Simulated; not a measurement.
Polymorphs of PbS, each relaxed with the unnamed program at the r²SCAN level (PAW):

A: rock salt (Fm-3m)
a = 5.975 Å, b = 5.975 Å, c = 5.975 Å, α = 90.00°, β = 90.00°, γ = 90.00°

```csv
atom,site,symmetry,x,y,z
Pb,4a,m-3m,0.0000,0.0000,0.0000
S,4b,m-3m,0.5000,0.5000,0.5000
```

B: zinc blende (F-43m)
a = b = c = 6.602 Å, α = β = γ = 90.00°

```json
[
 {"atom": "S", "site": "4d", "symmetry": "-43m", "x": "0.7500", "y": "0.7500", "z": "0.7500"},
 {"atom": "Pb", "site": "4a", "symmetry": "-43m", "x": "0.0000", "y": "0.0000", "z": "0.0000"}
]
```

Rank these by energy per atom at 0 K (lowest first), as r²SCAN gives it.

A (+0 meV/atom), B (+249 meV/atom)

Give each one's gap.

A 0.70 eV; B 0.95 eV.

Typed or built starts, not in the databases checked: B. Not the usual ambient phase: B. Unstable at this level: B. All cells were relaxed under the symmetry of their starts (and spin orders); stability against distortions was not tested throughout. Spin–orbit coupling is left out wherever it is not named.

Energies hold the estimated change up to a 700 eV cutoff; steps of a few meV lie near the error of the meshes.

Potentials: the earlier of the program's two PAW sets. The files were generated under PBE; for other functionals the program regenerates the frozen cores, and for LDA and PBEsol the local potential too.
